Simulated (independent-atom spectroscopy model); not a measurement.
# X-ray reflectivity of SnO₂ / SiO₂

Model calculation of the specular X-ray reflectivity by Parratt recursion with Névot-Croce roughness and Henke factors; no beam divergence or background; θ is the grazing angle of incidence, not 2θ. Photon energy 8047.8 eV; layers from the top.

| layer | density (g/cm³) | thickness (nm) | roughness of its top (nm) |
| --- | --- | --- | --- |
| SnO₂ | 6.08 | 10.1 | 0.39 |
| SiO₂ | 2.2 | substrate | 0.71 |

(θ (°), log₁₀ R): (0.100, -0.02), (0.150, -0.04), (0.200, -0.06), (0.250, -0.14), (0.300, -0.26), (0.350, -0.45), (0.400, -0.75), (0.450, -1.19), (0.500, -1.83), (0.550, -2.51), (0.600, -2.34), (0.650, -2.14), (0.700, -2.13), (0.750, -2.24), (0.800, -2.47), (0.850, -2.82), (0.900, -3.27), (0.950, -3.52), (1.000, -3.34), (1.050, -3.18), (1.100, -3.14), (1.150, -3.21), (1.200, -3.36), (1.250, -3.61), (1.300, -3.91), (1.350, -4.14), (1.400, -4.12), (1.450, -4.01), (1.500, -3.95), (1.550, -3.97), (1.600, -4.06), (1.650, -4.22), (1.700, -4.43), (1.750, -4.62), (1.800, -4.70), (1.850, -4.68), (1.900, -4.65), (1.950, -4.65), (2.000, -4.70), (2.050, -4.81), (2.100, -4.94), (2.150, -5.09), (2.200, -5.19), (2.250, -5.24), (2.300, -5.26), (2.350, -5.28), (2.400, -5.32), (2.450, -5.39), (2.500, -5.48), (2.550, -5.59)

The reflectivity stays below one half from 0.35° on. Away from its ends the grid shows 4 minima deeper than 0.02 in log₁₀ R, and log₁₀ R is -5.6 at 2.55°.
